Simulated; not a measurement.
Input:

Input:
```yaml
crystal:
  lattice:
    - [3.4164115668, 0.0, 0.0]
    - [0.0, 3.4164115668, 0.0]
    - [0.0, 0.0, 3.4164115668]
  atoms:
    - { symbol: Y, position: [0.5, 0.5, 0.5] }
    - { symbol: Rh, position: [0.0, 0.0, 0.0] }
kpoints:
  mp_grid: { grid: [12, 12, 12] }
  band_path:
    path:
      - [[0.0, 0.0, 0.0], [0.0, 0.5, 0.0], [0.5, 0.5, 0.0], [0.0, 0.0, 0.0], [0.5, 0.5, 0.5], [0.0, 0.5, 0.0]]  # Γ-X-M-Γ-R-X
      - [[0.5, 0.5, 0.5], [0.5, 0.5, 0.0]]  # R-M
    npoints: 18
hamiltonian:
  xc: r2scan
  pseudopotentials: { kind: paw }
scf:
  n_extra_bands: 8
  convergence: { dr2_threshold: 0.0000000001 }
  occupations: { method: gaussian, width: 0.1 }
checkpoint: { write: metal.run }
output:
  forces: true
  stress: true
  eigenvalues: true
  cutoff_correction: 700 eV
  dos:
    e_range: [-15.0, 12.0]
    de: 0.05
    nscf_kmesh: { grid: [18, 18, 18] }
    projected: { site_lists: { cell: [Rh, Y] } }
```

Output (shortened):

```
Pseudopotential: Y, paw, valence charge 11
Pseudopotential: Rh, paw, valence charge 17
Functional definition: r2SCAN
Crystal: 2 atoms, lattice volume = 39.876 Å³
Basis set: ecut = 500 eV, 1021 PW (Γ), exchange–correlation on 100×100×100 points (64 copies of the dense FFT grid, shifted against one another)
Bands: 22, of which v1, the nominal top of the filled ones, is band 14 counted from 1 (13 counted from 0)
Symmetry: 48 space group operations
Space group: Pm-3m (ITA 221), of the structure as read, at distance tolerance 3.4e-5 Å
k-points: 84 of 1728
SCF iter   1: F=—  HF=-10276.723402 eV  |F-HF|=—  |Δ(HF+E_count)|=         —  Δρ=1.07e-2  dr2=8.15e-2  dr2_τ=1.43e-2  ethr=1.77e-3  ⟨swp⟩=5.0  Hψ=7704  notcnv=0  defer=43
preconditioner: auto → none
SCF iter   2: F=—  HF=-10276.764008 eV  |F-HF|=—  |Δ(HF+E_count)|=   4.06e-2  Δρ=6.34e-3  dr2=1.02e-2  dr2_τ=2.65e-3  ethr=2.91e-4  ⟨swp⟩=2.0  Hψ=2995  notcnv=0  defer=180
SCF iter   3: F=—  HF=-10276.763435 eV  |F-HF|=—  |Δ(HF+E_count)|=   5.73e-4  Δρ=2.03e-3  dr2=7.91e-4  dr2_τ=1.73e-4  ethr=3.66e-5  ⟨swp⟩=2.7  Hψ=2915  notcnv=0  defer=180
SCF iter   4: F=—  HF=-10276.763731 eV  |F-HF|=—  |Δ(HF+E_count)|=   2.97e-4  Δρ=7.93e-4  dr2=1.77e-4  dr2_τ=1.62e-5  ethr=2.82e-6  ⟨swp⟩=2.1  Hψ=2792  notcnv=0  defer=180
SCF iter   5: F=—  HF=-10276.763748 eV  |F-HF|=—  |Δ(HF+E_count)|=   1.63e-5  Δρ=1.77e-4  dr2=1.99e-5  dr2_τ=1.05e-6  ethr=6.33e-7  ⟨swp⟩=2.4  Hψ=2380  notcnv=0  defer=180
SCF iter   6: F=—  HF=-10276.763748 eV  |F-HF|=—  |Δ(HF+E_count)|=   7.30e-7  Δρ=3.98e-5  dr2=1.10e-6  dr2_τ=8.60e-8  ethr=7.11e-8  ⟨swp⟩=2.2  Hψ=2062  notcnv=0  defer=180
SCF iter   7: F=—  HF=-10276.763747 eV  |F-HF|=—  |Δ(HF+E_count)|=   1.86e-6  Δρ=9.24e-6  dr2=5.70e-8  dr2_τ=6.95e-10  ethr=3.93e-9  ⟨swp⟩=1.1  Hψ=1674  notcnv=0  defer=180
SCF iter   8: F=—  HF=-10276.763747 eV  |F-HF|=—  |Δ(HF+E_count)|=   4.68e-9  Δρ=1.38e-6  dr2=1.44e-9  dr2_τ=1.36e-11  ethr=2.04e-10  ⟨swp⟩=1.2  Hψ=1709  notcnv=0  defer=180
SCF iter   9: F=-10276.763747 eV  HF=-10276.763747 eV  |F-HF|=0.00e0  |Δ(HF+E_count)|=  1.27e-11  Δρ=1.07e-7  dr2=4.33e-12  dr2_τ=6.06e-13  ethr=1.00e-12  ⟨swp⟩=7.8  Hψ=8080  notcnv=0
SCF 1 converged in 9 iterations: F = -10276.763747 eV  dr2 = 4.33e-12
NSCF: frozen V_eff on 110 k-points
NSCF: frozen V_eff on 220 k-points
SCF converged after 9 iterations
Free energy (F): -10276.763747 eV
Harris-Foulkes:  -10276.763747 eV  (|F-HF|=0.00e0)
Internal energy: -10276.757149 eV  (E = F + TS)
E sigma→0 (E₀):  -10276.760448 eV
Entropy (-TS):   -0.006597 eV (-3.299 meV/atom)
Estimated correction to a cutoff of 700 eV: -0.002522 eV
Fermi energy:    15.521024 eV
--- Per-component energies (eV) ---
  E_band       = -267.171448
  E_kinetic    = 881.545431
  E_local      = -2572.035706  (includes V_loc(G=0)·N_el)
  E_nonlocal   = 407.679616
  E_hartree    = 923.482111
  E_xc         = -385.935507
  E_vxc        = -538.371299  (∫ρ·V_xc dr)
  E_paw        = -6447.355346  (= ΣΔE_a)
  E_vpaw       = -326.857624  (= ΣTr[D̂ρ^β])
  E_aug_tail   = 0.000584  (compensation charges beyond the density's cutoff)
  E_vtau       = 33.903270  (kinetic-family band-sum trace: ∫τ·v_τ [+ j·A + Jᵃ·Aᵃ] dr)
  E_ewald      = -3083.614419
  E_core_change = -0.523913  (= ΣΔE_core)
  E_smearing   = -0.006597  (= −TS)
  E_closure    = 0.000000  (closes the sum)
  Σ components = -10276.763747   (vs F -10276.763747, Δ=0.00e0)
  [band-id]    e_kinetic+e_local+e_nonlocal+2·e_hartree+e_vxc+e_vpaw+e_augmentation_tail+e_vtau = -267.171507   (vs E_band -267.171448, Δ=-5.84e-5)
--- Forces (eV/Å), atoms counted from 1 ---
  atom   1  Y      0.00000000     0.00000000     0.00000000
  atom   2  Rh     0.00000000     0.00000000     0.00000000
  max |Σ_I F_I| component: 0.0 eV/Å
--- Stress (GPa, compression-positive) ---
        0.000064       0.000000       0.000000
        0.000000       0.000064       0.000000
        0.000000       0.000000       0.000064
  P = ⅓ Tr σ = 0.0001 GPa (0.001 kbar)
--- Band table (eV; the first three rows and the last of 84) ---
  k-point 0: bands = ["-64.7584", "-31.8694", "-31.8694", "-31.8694", "-28.2578", "-7.4089", "-7.4089", "-7.4089", "9.3905", "11.4799", "11.4799", "13.7012", "13.7012", "13.7012", "17.9657", "17.9657", "21.6699", "21.6699", "21.6699", "23.7892", "23.7892", "23.7892"]
  k-point 1: bands = ["-64.7583", "-31.8722", "-31.8692", "-31.8692", "-28.2540", "-7.4473", "-7.4069", "-7.4069", "9.5275", "11.5310", "11.5695", "13.6858", "13.6858", "13.7213", "17.8550", "17.9989", "21.0808", "21.0808", "21.6142", "23.4124", "24.4999", "24.4999"]
  k-point 2: bands = ["-64.7580", "-31.8798", "-31.8686", "-31.8686", "-28.2437", "-7.5507", "-7.4014", "-7.4014", "9.9231", "11.6786", "11.8176", "13.6461", "13.6461", "13.7772", "17.5471", "18.0301", "20.1239", "20.1239", "21.4623", "22.6144", "25.8220", "25.8220"]
  k-point 83: bands = ["-64.7537", "-31.8960", "-31.8960", "-31.8960", "-28.1319", "-7.8112", "-7.8112", "-7.8112", "12.8820", "12.8820", "12.8820", "14.4644", "14.4644", "14.4644", "14.8809", "14.8809", "20.7432", "22.6004", "22.6004", "25.0568", "25.0568", "25.0568"]
```

Cost: very roughly 24 core-seconds on shared cores.

The workflow started from an entry of the Crystallography Open Database (COD). Its standing as an ambient phase is unchecked. The cell was relaxed with r²SCAN under the symmetry of its start; whether a distortion lowers the energy is not shown. The run is not spin-polarised. Spin–orbit coupling is left out wherever it is not named.

Potentials: the later of the program's two PAW sets.

The program is a plane-wave DFT code.
